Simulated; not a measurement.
SiC (rock salt, Fm-3m) at seven volumes, DFT-PBE with PAW potentials, scaled uniformly. One row is withheld.

```tsv
V (Å³/atom)	P (GPa)
7.587	28.66
7.837	?
8.087	8.07
8.337	-0.01
8.587	-6.54
8.837	-12.00
9.087	-17.34
```

**Question.** Fit the shown pressures and predict the withheld one.

**Answer.** P = (3/2)B₀(x^(7/2) − x^(5/2))[1 + (3/4)(B′ − 4)(x − 1)] with x = (V₀/V)^(2/3). Least squares on the six rows gives V₀ = 8.342 Å³/atom, B₀ = 243 GPa, B′ = 4.54. At V = 7.837, x = 1.0425 and P = 17.49 GPa. The run itself gave 17.86 GPa.

This is a known high-pressure phase of the composition, computed here at zero pressure and temperature. Symmetry was held in the PBE relaxation; its stability against distortions is not shown here. The volume moved by -25 % from the start of the relaxation. Its formation energy is positive at this level, so the cell may be metastable or incomplete.

Potentials: the later of the program's two PAW sets.
